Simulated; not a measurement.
AgI:
```cif
data_Ag2I2
_chemical_formula_sum 'Ag2 I2'
_space_group_name_H-M_alt 'P 1'
_space_group_IT_number 1
_cell_length_a 4.65097
_cell_length_b 4.65097
_cell_length_c 7.59617
_cell_angle_alpha 90.000
_cell_angle_beta 90.000
_cell_angle_gamma 120.000
loop_
_space_group_symop_operation_xyz
  'x, y, z'
loop_
_atom_site_label
_atom_site_type_symbol
_atom_site_fract_x
_atom_site_fract_y
_atom_site_fract_z
_atom_site_occupancy
Ag1 Ag 0.33333 0.66667 0.00237 1
Ag2 Ag 0.66667 0.33333 0.50237 1
I1 I 0.33333 0.66667 0.37753 1
I2 I 0.66667 0.33333 0.87753 1
```

Relaxed with r²SCAN.

### Question
Give the optical modes at the zone centre with their infrared and Raman activity from DFPT, r²SCAN in a plane-wave PAW code.

### Answer
Transverse frequencies, without the LO–TO term; a row sums one degenerate level.

```tsv
ω (cm⁻¹)	degeneracy	IR ((D/Å)²/amu)	Raman (Å⁴/amu)	activity	symmetry
18	2	0.00	0.34	Raman	E2
73	1	0.00	0	silent	B1
96	1	1.21	40	IR+Raman	A1
98	2	2.27	23	IR+Raman	E1
103	2	0.00	48	Raman	E2
116	1	0.00	0	silent	B1
```

### Question
How high does the top mode go among those that the LO–TO term moves?

### Answer
116 cm⁻¹ for q along x, 116 cm⁻¹ for q along y, 116 cm⁻¹ for q along z.

Space group P6_3mc (wurtzite). The r²SCAN relaxation kept the symmetry of its start; of distortions, only those at the zone centre were tested. The run is not spin-polarised. Spin–orbit coupling is left out wherever it is not named.

Potentials: the later of the program's two PAW sets.
